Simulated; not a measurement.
The relaxed structure here is a generated cell of MoS2: the first start was made by placing the elements on the sites of a structure type, and the end was not matched to a known phase here, so it may be hypothetical. Known forms of MoS2 include space group No. 160, 194.

The end point of a relaxation of MoS$_{2}$. Space group Fd-3m (No. 227), cubic Laves (MgCu2 type). Calculation: PBE (plane waves to 420 eV, PAW, scalar-relativistic).

Space group Fd-3m, origin choice 1 (No. 227); a = b = c = 7.084 Å, α = β = γ = 90.00°

```
atom  site  symmetry       x       y       z
----  ----  --------  ------  ------  ------
S      16c      .-3m  0.1250  0.1250  0.1250
Mo      8b      -43m  0.5000  0.5000  0.5000
```
(The calculation used a cell of 6 atoms; values per cell refer to that cell.)

```json
{
  "volume_per_atom": "14.81 Å³",
  "band_gap": "zero (metallic)",
  "Density of states at the Fermi level": "about 1.00 states/eV/atom (0.05 eV Fermi–Dirac broadening, 11×11×11 k-mesh)",
  "shortest_distances": "S–S 2.50 Å; Mo–S 2.94 Å; Mo–Mo 3.07 Å",
  "k-mesh": "11×11×11"
}
```

No spin polarisation in the result. A magnetic state may lie lower.

The run could not lower the symmetry of its start; a shaken copy of this end point relaxes with PBE to P1 (No. 1), 1.76 eV/atom lower.
